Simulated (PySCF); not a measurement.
**What different calculations give for C5H6O2 (SMILES C1=COC=COC1)**

```
quantity                         value                    level  conditions
--------------------------  ----------  -----------------------  ----------
dipole moment                   1.02 D  M06-2X/def2-TZVP, PySCF         [1]
dipole moment                   0.95 D     PBE/def2-TZVP, PySCF         [1]
highest occupied level        -7.34 eV  M06-2X/def2-TZVP, PySCF         [1]
highest occupied level        -4.95 eV     PBE/def2-TZVP, PySCF         [1]
mean static polarisability  62.8 bohr³  M06-2X/def2-TZVP, PySCF         [1]
mean static polarisability  66.0 bohr³     PBE/def2-TZVP, PySCF         [1]
orbital gap                    8.26 eV  M06-2X/def2-TZVP, PySCF         [1]
orbital gap                    4.05 eV     PBE/def2-TZVP, PySCF         [1]
```

[1] gas phase, geometry B3LYP-D3(BJ)/def2-SVP.

Read each number with its level of theory.
